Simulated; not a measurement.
MoN (NiAs type, P6_3/mmc) at seven volumes, the unnamed program at the LDA level (PAW), shape and atoms relaxed at each. One row is withheld.

| V (Å³/atom) | P (GPa) |
|---|---|
| 8.755 | 46.06 |
| 9.043 | ? |
| 9.332 | 12.93 |
| 9.621 | 0.00 |
| 9.909 | -10.99 |
| 10.198 | -20.33 |
| 10.486 | -28.26 |

**Question.** Fit the shown pressures and predict the withheld one.

**Answer.** Third-order Birch–Murnaghan: P = (3/2)B₀(x^(7/2) − x^(5/2))[1 + (3/4)(B′ − 4)(x − 1)] with x = (V₀/V)^(2/3). Least squares on the six rows gives V₀ = 9.621 Å³/atom, B₀ = 396.6 GPa, B′ = 4.41. At V = 9.043, x = 1.0422 and P = 28.18 GPa. The run itself gave 28.15 GPa.

The workflow started from a Materials Project entry (that database holds measured and hypothetical structures alike); the Crystallography Open Database copy checked does not list it. COD files the formula under space group No. 186. Whether it is the stable phase at ambient conditions was not checked. The cell was relaxed with LDA under the symmetry of its start; its stability against distortions is not shown here. No spin polarisation was allowed.

Potentials: the earlier of the program's two PAW sets. The files were generated under PBE; for other functionals the program regenerates the frozen cores, and for LDA and PBEsol the local potential too.
